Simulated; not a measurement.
**NaHF2: what symmetry allows forces and stress to be**

```
Na H F
1.0
     2.55953   -2.98132    0.01913
     2.55953    2.98132    0.01913
    -0.49750    0.00000    3.32152
Na H F
1 1 2
Cartesian
  2.3108 1.4291 1.6799
  2.5595 -2.3880 0.0191
  0.5647 0.4672 2.9421
  4.0569 0.4672 0.4177
```

The calculation used DFT PBEsol, scalar-relativistic, plane waves, PAW.

Settings: cutoff 420 eV, Γ-centred mesh 6×6×8 on the computed 4-atom cell, Gaussian smearing of 0.02 eV; no spin polarisation.

This distorted cell has space group C2, with 2 operations.

**Question.** Without a calculation: in which directions can each atom feel a force?

**Answer.** A force must be left unchanged by every operation that keeps its atom in place, so it lies in the space that those operations leave fixed. Atoms that the group maps onto each other feel forces of one size.
```
atom site symmetry operations at the site equivalent to atom allowed force (Cartesian)
 Na1              2                       2                   1   along (0.00, 1.00, 0.00)
  H2              2                       2                   2   along (0.00, 1.00, 0.00)
  F3              1                       1                   3              any direction
  F4              1                       1                   3              any direction
```

That leaves 5 independent force components of 12, tied by 1 condition that the forces sum to zero, so 4 remain. A relaxation in this cell that keeps the symmetry moves the atoms in these directions alone.

**Question.** And the stress tensor?

**Answer.** It must be invariant under the point group, which leaves 4 independent components: yz, xy vanish.

**Question.** Do the computed values obey this?

**Answer.** Yes. Forces (eV/Å):
```
Na1  0.000 -0.024  0.000
H2   0.000 -0.165  0.000
F3   0.440  0.095 -0.070
F4  -0.440  0.095  0.070
```

Stress (GPa, compression positive, xx yy zz yz xz xy): -0.97 -2.37 -2.67 0.00 -0.54 0.00. The program imposes the same operations on density, forces and stress, so this confirms the analysis and is no independent test of the calculation.

Cost: the PBEsol single point behind this (4 atoms in its input) needed 10 s (wall time) on one thread (processor not recorded). The program was a development build.
